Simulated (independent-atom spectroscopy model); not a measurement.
## Th₂TeN₂: calculated X-ray and electron spectroscopy data

Density 9.435 g/cm³ (from a cell in the Crystallography Open Database); formula mass 620 g/mol; mass fractions Th 74.9 %, Te 20.6 %, N 4.5 %.

**Photon attenuation.** Calculated by the mixture rule from the Elam, Ravel and Sieber tables (narrow beam).

```csv
hν (keV),μ/ρ (cm²/g),half-value layer (mm),photo (%),coherent (%),incoherent (%)
5,851.8,0.000862,99.1,0.9,0.0
5.79,615.0,0.00119,98.9,1.1,0.0
8.048,271.8,0.00270,98.0,2.0,0.0
30,30.78,0.0239,95.5,4.2,0.3
59.54,6.522,0.113,91.2,7.3,1.5
80,3.057,0.240,87.1,9.6,3.3
150,1.991,0.369,90.1,5.1,4.8
200,1.000,0.734,84.9,6.0,9.0
321,0.3573,2.06,70.7,7.1,22.2
356,0.2928,2.51,66.7,7.2,26.1
```

**X-ray fluorescence.** Simulated primary fluorescence of a thick homogeneous sample (Sherman equation, xraylib cascade cross sections); no secondary enhancement or detector response. Only a fixed set of main lines is modelled (Kα, Kβ; from Sc Lℓ, Lη, Lα, Lβ1-4,6,15, Lγ1-3; from Gd Mα and Mβ, which are rough), and Siegbahn partners within 80 eV are merged at their weighted mean. Lines under 1 keV or 0.3 % are left out.

Conditions: 17.479 keV photons, incidence 45°, take-off 45° from the surface.

| energy (keV) | assignment | relative intensity | depth (μm) |
| --- | --- | --- | --- |
| 2.996 | Th Mα1,2 | 3.7 | 0.98 |
| 3.147 | Th Mβ | 1.7 | 1.1 |
| 11.118 | Th Lℓ | 5.4 | 3.8 |
| 12.809 | Th Lα2 | 11.2 | 4.6 |
| 12.968 | Th Lα1 | 100.0 | 4.7 |
| 14.970 | Th Lβ6 | 2.0 | 5.5 |
| 15.619 | Th Lβ2,15 | 28.3 | 5.8 |

The depth is the 1/e sampling depth of each line in this geometry.

**Electron mean free paths.** Computed with TPP-2M (inelastic) and free-atom Dirac partial waves (elastic, transport); the effective attenuation length for overlayers is L = λ(1 − 0.738 ω) with albedo ω = λ/(λ + λ_tr). The TPP-2M gap parameter is set to 0, which shortens the paths if the solid is an insulator. Both formulas are extrapolated above 2 keV.

TPP-2M valence count per formula unit: 24; free-electron plasmon energy 17.4 eV.

| energy (eV) | inelastic λ (nm) | elastic (nm) | transport (nm) | albedo | attenuation length (nm) |
| --- | --- | --- | --- | --- | --- |
| 100 | 0.529 | 0.343 | 0.715 | 0.425 | 0.363 |
| 383 | 1.01 | 0.535 | 2.42 | 0.295 | 0.792 |
| 700 | 1.53 | 0.681 | 3.62 | 0.297 | 1.19 |
| 1000 | 1.99 | 0.816 | 4.89 | 0.289 | 1.56 |
| 1200 | 2.28 | 0.898 | 5.85 | 0.280 | 1.81 |
| 2000 | 3.38 | 1.18 | 9.96 | 0.254 | 2.75 |
| 8000 | 10.5 | 2.63 | 59.3 | 0.150 | 9.32 |
